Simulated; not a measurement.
LiMgBN2:
```cif
data_B2Li2Mg2N4
_chemical_formula_sum 'Li2 Mg2 B2 N4'
_space_group_name_H-M_alt 'I-4m2'
_space_group_IT_number 119
_space_group_name_Hall 'I -4 -2'
_cell_length_a 3.80837
_cell_length_b 3.80837
_cell_length_c 8.89162
_cell_angle_alpha 90.000
_cell_angle_beta 90.000
_cell_angle_gamma 90.000
loop_
_atom_site_label
_atom_site_type_symbol
_atom_site_symmetry_multiplicity
_atom_site_Wyckoff_symbol
_atom_site_fract_x
_atom_site_fract_y
_atom_site_fract_z
_atom_site_occupancy
Li1 Li 2 d 0.50000 0.00000 0.25000 1
Mg1 Mg 2 c 0.00000 0.50000 0.25000 1
B1 B 2 b 0.00000 0.00000 0.50000 1
N1 N 4 e 0.00000 0.00000 0.34877 1
```
(The calculation used a cell of 5 atoms; values per cell refer to that cell.)

Relaxed at zero pressure with PBE in a plane-wave PAW code.

**Question.** The volume is lowered by 3 % and shape and atoms relax at that volume. What pressure results, and how do the axes share the change?

**Answer.** 2.5 GPa; a -1.3 %, b -1.3 %, c -0.5 %; the energy rises by 3 meV/atom.

**Question.** The gap sampled on the k-mesh is 2.62 eV before. And after?

**Answer.** 2.71 eV.

**Question.** Give the new structure.

**Answer.** 
Space group I-4m2 (No. 119); a = 3.7596 Å, b = 3.7596 Å, c = 8.8502 Å, α = 90.00°, β = 90.00°, γ = 90.00°

| atom | site | symmetry | x | y | z |
|---|---|---|---|---|---|
| Li | 2d | -4m2 | 0.5000 | 0.0000 | 0.2500 |
| Mg | 2c | -4m2 | 0.0000 | 0.5000 | 0.2500 |
| B | 2b | -4m2 | 0.0000 | 0.0000 | 0.5000 |
| N | 4e | 2mm. | 0.0000 | 0.0000 | 0.3486 |

The phase is kept; no other phase was compared at this pressure.

The workflow started from a Materials Project entry (that database holds measured and hypothetical structures alike); the Crystallography Open Database copy checked does not list it. With Li and Mg taken as one species the cell has the higher symmetry I4/mmm, so it may be an ordered model of a mixed-site phase. Whether it is the stable phase at ambient conditions was not checked. Symmetry was held in the PBE relaxation; its stability against distortions is not shown here.

Potentials: the later of the program's two PAW sets.
